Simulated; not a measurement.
Computed with DFT PBE, scalar-relativistic, plane waves, PAW. Cutoff 420 eV, Γ-centred meshes of about 0.25 Å⁻¹ or finer for metals and 0.3 Å⁻¹ for insulators (2π included), Gaussian smearing. No spin polarisation.

A search for CsNa4Mg3 relaxed 24 candidates briefly (structure types from databases with the species swapped and random cells on Wyckoff sites, of up to 8 atoms) and refined the best few, then tested the leader with random kicks and phonons.

The zero of energy is the elements' standard structures at the same level; no fitted shifts are applied.

Task: Which structure came out lowest?

Result: Space group P-1 (No. 2), triclinic, a = 4.481 Å, b = 5.886 Å, c = 13.282 Å, α = 79.9°, β = 80.4°, γ = 68.1°. Cs has 6 Na at 4.41–4.50 Å, 2 Cs at 4.48 Å and 4 Na at 4.83 Å; Na on its first site has 3 Na at 3.34–3.40 Å, 3 Mg at 3.45–3.60 Å, 3 Cs at 4.41–4.50 Å and 2 Na at 4.48 Å; Na on its second site is surrounded by 3 Na at 3.34–3.40 Å, 6 Mg at 3.39–3.53 Å, 2 Na at 4.48 Å and 2 Cs at 4.83 Å; around Mg on a site of symmetry 1 lie 5 Mg at 3.13–3.43 Å and 6 Na at 3.41–3.53 Å; Mg on a site of symmetry -1 is surrounded by 6 Mg at 3.24–3.43 Å, 4 Na at 3.39–3.40 Å and 2 Na at 3.60 Å. It came from a random cell (P6/mmm), after a further fall when its atoms were moved at random. Its energy over the elements is +0.10 eV/atom, and it has no gap on the mesh. Its phonons show no mode under −5 cm⁻¹ on the q points computed, but dip to 9i cm⁻¹ between them, so its stability is open. 5 other screened cells within 0.15 eV/atom of the leader went unrefined.

```yaml
crystal:
  lattice:
    - [4.48143, 0.00000, 0.00000]
    - [2.19462, 5.46134, 0.00000]
    - [2.20493, 1.62127, 12.99662]
  atoms:
    - { symbol: Cs, position: [0.50000, 0.00000, 0.00000] }
    - { symbol: Na, position: [0.70043, 0.35605, 0.23917] }
    - { symbol: Na, position: [0.03694, 0.24766, 0.67724] }
    - { symbol: Na, position: [0.29957, 0.64395, 0.76083] }
    - { symbol: Na, position: [0.96306, 0.75234, 0.32276] }
    - { symbol: Mg, position: [0.22306, 0.12568, 0.42811] }
    - { symbol: Mg, position: [0.50000, 0.50000, 0.50000] }
    - { symbol: Mg, position: [0.77694, 0.87432, 0.57189] }
```

It is the lowest found for this formula, but the separate elements lie lower; larger cells weren't tried. The runs of the search kept here took about 180 CPU minutes on Intel(R) Xeon(R) 6975P-C (Granite Rapids), a shared host. Some candidate types were left out of the draw beforehand, so a known form may be missing.
